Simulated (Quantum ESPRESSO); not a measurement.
```
WMoS4
1.0
    3.15465     0.00000     0.00000
   -1.57732     2.73200     0.00000
    0.00000     0.00000    28.20000
S Mo W
4 1 1
Direct
  0.33333   0.66667   0.83670
  0.33333   0.66667   0.94849
  0.66667   0.33333   0.05223
  0.66667   0.33333   0.16330
  0.33333   0.66667   0.10773
  0.66667   0.33333   0.89262
```

The two layers were stacked on one mean lattice constant, in the stacking of the first one's bulk, and relaxed with PBE+D3(BJ) in a cell 28.2 Å high, with the Coulomb interaction truncated along z.

**Question.** What does PBE (Quantum ESPRESSO, PseudoDojo norm-conserving, 80 Ry, scalar-relativistic) give for the electronic structure near the Fermi level?

**Answer.** The PBE gap is indirect, 1.21 eV, from Γ to K; the smallest direct gap is 1.57 eV. Without spin-orbit coupling, band edges of such heavy elements can be off by tenths of an eV.
